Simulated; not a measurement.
Cr$_{2}$OSeTe:
```yaml
crystal:
  lattice:
    - [3.92647, 0.00000, 0.00000]
    - [0.00000, 3.92647, 0.00000]
    - [0.00000, 0.00000, 33.00000]
  atoms:
    - { symbol: O, position: [0.00000, 0.00000, 0.49120] }
    - { symbol: Cr, position: [0.50000, 0.00000, 0.49592] }
    - { symbol: Cr, position: [0.00000, 0.50000, 0.49592] }
    - { symbol: Te, position: [0.50000, 0.50000, 0.55419] }
    - { symbol: Se, position: [0.50000, 0.50000, 0.44581] }
```
The run is spin-polarised; directions of the spins, atom by atom: 0 ↑ ↓ 0 0.
The layer is periodic in x and y and isolated along z.

Relaxed with PBE.

**Question.** All from PBE in a plane-wave PAW code, unless another level is named. Give the electronic character.

**Answer.** metallic.

**Question.** Predict the work function.

**Answer.** 4.39 eV to the vacuum level that is lower in energy, 4.99 eV to the higher one (the two faces of the layer differ).

Space group P4mm (V2Se2O-type). The layer was typed in or built on a layer type; whether it exists free-standing was not checked. The PBE relaxation kept the symmetry of its start, as lowered by the spin order; whether a distortion lowers the energy is not shown. The final state is antiferromagnetic, chosen from 5 collinear starts compared on coarse meshes (ties went to the first, and starts can fall back to one state), not a proven ground state. No Hubbard U is applied. The compound may be a true metal, but semilocal functionals without U, or a wrong spin order, can also close a gap. Spin–orbit coupling is left out wherever it is not named.

Potentials: the later of the program's two PAW sets.
